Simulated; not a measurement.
**Y2Cl3 and its competing phases**

Method: DFT PBE, scalar-relativistic, plane waves, PAW. All cells share a 420 eV cutoff and Γ-centred k meshes spaced at most about 0.3 Å⁻¹ (about 0.25 or finer for metals, 2π included). No spin polarisation.

The zero of energy is the elements' standard structures at the same level (Cl₂ as a molecule); no fitted shifts are applied.

These are static total energies at zero pressure. Weakly bound directions are ill-defined at this level, which has no dispersion term (P6_3/mmc), and this can change margins and order among such cells.

The competitors are the elements and 3 reference phases of this chemical system (from databases or known types: Y2Cl3, YCl, YCl3), relaxed at the same level; other known phases may be missing.

The candidate was reached from: Sn3Pt2 type (P6_3/mmc).

```
CELL_PARAMETERS angstrom
3.57276 0.00000 0.00000
-1.78638 3.09410 0.00000
0.00000 0.00000 23.14471
ATOMIC_POSITIONS crystal
Y 0.33333 0.66667 0.16224
Y 0.66667 0.33333 0.66224
Y 0.33333 0.66667 0.33776
Y 0.66667 0.33333 0.83776
Cl 0.00000 0.00000 0.25000
Cl 0.00000 0.00000 0.75000
Cl 0.33333 0.66667 0.91487
Cl 0.66667 0.33333 0.41487
Cl 0.33333 0.66667 0.58513
Cl 0.66667 0.33333 0.08513
```

Question: Where does it stand against these competitors?

Answer: Not the lowest form: another structure of the same formula lies lower. Its formation energy is -1.675 eV/atom. The lowest competing phase at this composition is this:

```
phase    space group             source  share of atoms  ΔE_f (eV/atom)
Y2Cl3  C2/m (No. 12)  Materials Project          1.0000          -1.906
```

The candidate lies 0.23 eV/atom above this phase. The candidate matches no cell in the subsets of the Crystallography Open Database and the Materials Project at hand. The margin is far too high for a likely synthesis.
